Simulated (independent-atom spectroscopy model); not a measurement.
## X-ray reflectivity of Sc / SnO₂ / SrTiO₃

Model calculation of the specular X-ray reflectivity by Parratt recursion with Névot-Croce roughness and Henke factors; no beam divergence or background; θ is the grazing angle of incidence, not 2θ. Photon energy 17479.3 eV; layers from the top.

```
 layer  density (g/cm³)  thickness (nm)  roughness of its top (nm)
    Sc              2.8            7.43                       0.13
  SnO₂             6.76            16.9                       0.12
SrTiO₃             5.12       substrate                       0.22
```

```
θ (°)  log₁₀ R
 0.07    -0.01
 0.09    -0.02
 0.11    -0.02
 0.13    -0.04
 0.15    -0.12
 0.17    -0.65
 0.19    -1.69
 0.21    -2.40
 0.23    -1.74
 0.25    -1.67
 0.27    -1.96
 0.29    -2.30
 0.31    -2.22
 0.33    -2.23
 0.35    -2.55
 0.37    -3.23
 0.39    -3.77
 0.41    -3.75
 0.43    -3.98
 0.45    -3.56
 0.47    -3.30
 0.49    -3.37
 0.51    -3.55
 0.53    -3.37
 0.55    -3.19
 0.57    -3.24
 0.59    -3.52
 0.61    -3.92
 0.63    -3.97
 0.65    -3.99
 0.67    -4.33
 0.69    -4.80
 0.71    -4.59
 0.73    -4.57
 0.75    -4.62
 0.77    -4.21
 0.79    -3.93
 0.81    -3.91
 0.83    -4.10
 0.85    -4.33
```

The reflectivity stays below one half from 0.17° on. Away from its ends the grid shows 7 minima deeper than 0.02 in log₁₀ R, and log₁₀ R is -4.3 at 0.85°.
